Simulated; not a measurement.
The relaxed structure here is a generated cell of TiC: the first start was made by placing the elements on the sites of a structure type, and the end was not matched to a known phase here, so it may be hypothetical. Known forms of TiC include space group No. 225.

A relaxed structure of TiC. Space group P6₃/mmc (No. 194). The numbers are results of PBEsol (plane waves to 420 eV, PAW, scalar-relativistic), not measurements.

Space group P6₃/mmc (No. 194); a = b = 3.582 Å, c = 4.249 Å, α = β = 90.00°, γ = 120.00°

```tsv
atom	site	symmetry	x	y	z
Ti	2d	-6m2	0.6667	0.3333	0.2500
C	2c	-6m2	0.3333	0.6667	0.2500
```

```yaml
volume_per_atom: 11.81 Å³
band_gap: no gap (metallic)
Density of states at the Fermi level: about 0.091 states/eV/atom (0.05 eV Fermi–Dirac broadening, 15×15×11 k-mesh)
shortest_distances: C–Ti 2.07 Å; Ti–Ti 2.96 Å; C–C 2.96 Å
k-mesh: 15×15×11
```

Band energies at high-symmetry points (eV from the Fermi level; labels of this space group; no spin-orbit coupling), from −5 eV up to 1.9 eV:

```
point                                       energies
-----  ---------------------------------------------
Γ            -2.60 -2.60 -2.52 -2.52 -2.40 0.78 0.78
M      -3.90 -1.91 -1.80 -1.61 -1.48 -0.07 0.02 1.40
K      -3.10 -1.81 -1.81 -1.67 -1.67 -0.88 0.32 0.64
A                -3.00 -3.00 -3.00 -3.00 -2.94 -2.94
L                -4.44 -4.44 -2.26 -2.26 -1.73 -1.73
H      -4.13 -4.13 -2.59 -2.59 -1.67 -1.67 0.97 0.97
```

No spin polarisation in the result.

The run could not lose the symmetry of its start, so the end can be a saddle point.

All atoms sit on sites fixed by symmetry, so only the cell could relax.
